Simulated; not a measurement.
Ga:
```cif
data_Ga2
_chemical_formula_sum 'Ga2'
_space_group_name_H-M_alt 'P63/mmc'
_space_group_IT_number 194
_space_group_name_Hall '-P 6c 2c'
_cell_length_a 2.91902
_cell_length_b 2.91902
_cell_length_c 4.82298
_cell_angle_alpha 90.000
_cell_angle_beta 90.000
_cell_angle_gamma 120.000
loop_
_atom_site_label
_atom_site_type_symbol
_atom_site_symmetry_multiplicity
_atom_site_Wyckoff_symbol
_atom_site_fract_x
_atom_site_fract_y
_atom_site_fract_z
_atom_site_occupancy
Ga1 Ga 2 d 0.66667 0.33333 0.25000 1
```

Relaxed at zero pressure with DFT-PBEsol with PAW potentials.

Question: The volume is raised by 9 % and shape and atoms relax at that volume. What pressure results, and how do the axes share the change?

Answer: -4.1 GPa; a 3.0 %, b 3.0 %, c 2.8 %; the energy rises by 22 meV/atom.

Question: Give the new structure.

Answer: 
Space group P6₃/mmc (No. 194); a = b = 3.006 Å, c = 4.957 Å, α = β = 90.00°, γ = 120.00°

| atom | site | symmetry | x | y | z |
|---|---|---|---|---|---|
| Ga | 2d | -6m2 | 0.6667 | 0.3333 | 0.2500 |

The phase is kept; no other phase was compared at this pressure.

Space group P6_3/mmc (hcp (Mg type)). The start of the workflow was typed in or built on a structure type; neither database checked (COD, Materials Project) lists it. It is not the phase usual at ambient conditions (space group No. 64). Symmetry was held in the PBEsol relaxation. At this level the phase is mechanically unstable. Axis ratios of metals converge slowly with the k-mesh, so a and c are less sure than the volume.

Potentials: the earlier of the program's two PAW sets. The files were generated under PBE; for other functionals the program regenerates the frozen cores, and for LDA and PBEsol the local potential too.
